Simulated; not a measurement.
TiGe2 (Fddd), relaxed and computed with several functionals (plane waves, PAW).

```tsv
functional	a (Å)	c (Å)	V (Å³/atom)	ΔH_f (eV/atom)
LDA	4.956	8.636	15.08	-0.52
PBEsol	5.000	8.717	15.50	-0.52
r²SCAN	?	?	?	?
```

### Question
Some entries are withheld; supply them.

### Answer

- r²SCAN, a (Å): 5.038
- r²SCAN, c (Å): 8.741
- r²SCAN, V (Å³/atom): 15.82
- r²SCAN, ΔH_f (eV/atom): -0.40

Standing as an ambient phase not checked: TiGe2, Fddd (Ti on 8b, Ge on 16f). All cells were relaxed under the symmetry of their starts (and spin orders); stability against distortions was not tested throughout. Rows with no word on spin ran without spin polarisation. Spin–orbit coupling is left out wherever it is not named.

Potentials: the later of the program's two PAW sets.

The program is a plane-wave DFT code.

Formation energies count from the lowest solids of the elements computed at the same level, not from gases.
